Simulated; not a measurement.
CdCl2:
```cif
data_Cd3Cl6
_chemical_formula_sum 'Cd3 Cl6'
_space_group_name_H-M_alt 'R-3m :H'
_space_group_IT_number 166
_space_group_name_Hall '-R 3 2"'
_cell_length_a 3.90759
_cell_length_b 3.90759
_cell_length_c 20.24998
_cell_angle_alpha 90.000
_cell_angle_beta 90.000
_cell_angle_gamma 120.000
loop_
_atom_site_label
_atom_site_type_symbol
_atom_site_symmetry_multiplicity
_atom_site_Wyckoff_symbol
_atom_site_fract_x
_atom_site_fract_y
_atom_site_fract_z
_atom_site_occupancy
Cd1 Cd 3 a 0.00000 0.00000 0.00000 1
Cl1 Cl 6 c 0.00000 0.00000 0.26249 1
```
(The calculation used a cell of 3 atoms; values per cell refer to that cell.)

Relaxed with PBE. PBE in a plane-wave PAW code gives a gap of 3.65 eV.

Problem. What gap does HSE06 give on the same cell (PAW)?

Solution. 5.03 eV, 1.38 eV more. The hybrid was solved on a coarser mesh and at special points; its gap is the smallest among all of these.

```
k   v1 PBE  c1 PBE  v1 HSE06  c1 HSE06
--  ------  ------  --------  --------
Γ    -0.02    3.65     -0.02      5.03
T     0.00    4.20         …         …
L    -0.06    4.88         …         …
F    -0.02    4.69         …         …
S0   -0.22    5.29         …         …
H0   -0.21    5.28     -0.23      6.83
```

Problem. Top valence (v1) and lowest conduction level (c1) in eV from each method's valence maximum (which need not be a listed point): supply the withheld HSE06 values.

Solution. 
- F, v1 HSE06: -0.02
- F, c1 HSE06: 6.16
- L, v1 HSE06: -0.06
- L, c1 HSE06: 6.38
- S0, v1 HSE06: -0.24
- S0, c1 HSE06: 6.84
- T, v1 HSE06: 0.00
- T, c1 HSE06: 5.62

Cost on shared cores: the PBE run (SCF on a 8×8×8 mesh, then bands and DOS) very roughly 40 core-seconds, the HSE06 run (SCF on 6×6×6, then a few points) about 6 core-minutes (a rough figure); the tasks are unlike.

The cell is a constructed one: a structure type filled with these elements; the Crystallography Open Database files this formula in space group No. 166, but the cells were not matched. Its standing as an ambient phase is unchecked. The PBE relaxation kept the symmetry of its start; whether a distortion lowers the energy is not shown. The volume lies over 15 % above that of the usual cell of this phase: another minimum, or an error of the functional. A crystal of weakly bound layers computed without a dispersion correction: the cell and the soft elastic constants depend strongly on that. Spin–orbit coupling is left out wherever it is not named.

Potentials: the later of the program's two PAW sets.
